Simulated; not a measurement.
Consider the following.

ZnO:
```xyz
2
Lattice="0.0000 2.1064 2.1064 2.1064 0.0000 2.1064 2.1064 2.1064 0.0000" Properties=species:S:1:pos:R:3 pbc="T T T"
O      0.0000     0.0000     0.0000
Zn     2.1064     2.1064     2.1064
```

This is the LDA-relaxed structure.

Question: All from the unnamed program at the LDA level (PAW), unless another level is named. Estimate the formation energy from the elements (no fitted shifts).

Answer: -1.42 eV/atom.

Question: And the weight of the conduction-edge state by species (Voronoi cells)?

Answer: Zn 52 %, O 48 %.

Question: Give the valence-band maximum.

Answer: at L.

Question: Next, the weight of the valence-edge state by species (Voronoi cells)?

Answer: O 70 %, Zn 30 %.

Question: And the conduction-band minimum?

Answer: at Γ.

Space group Fm-3m (rock salt). This is a known high-pressure phase of the composition, computed here at zero pressure and temperature. Symmetry was held in the LDA relaxation; phonons on a q-mesh show no instability. The references are the lowest solids computed at this level, not always the standard phases (solids in place of the gases).

Potentials: the later of the program's two PAW sets.
